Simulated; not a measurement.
Question: WC (rock salt, space group No. 225) is relaxed with LDA in a plane-wave PAW code. What lattice parameters of the conventional cell result?

Answer: a = 4.323 Å.

Question: Is it a metal or does it have a gap at this level?

Answer: No gap at this level.

Space group Fm-3m (rock salt). The first step of the workflow began from a Materials Project structure, measured or hypothetical; the Crystallography Open Database copy checked does not list it. It is not the phase usual at ambient conditions (space group No. 187). Symmetry was held in the LDA relaxation; whether a distortion lowers the energy is not shown. No spin polarisation was allowed. Its formation energy is positive at this level, so the cell may be metastable or incomplete. Scalar-relativistic: spin–orbit coupling is off unless named, which matters more the heavier the elements.

Potentials: the earlier of the program's two PAW sets. The files were generated under PBE; for other functionals the program regenerates the frozen cores, and for LDA and PBEsol the local potential too.
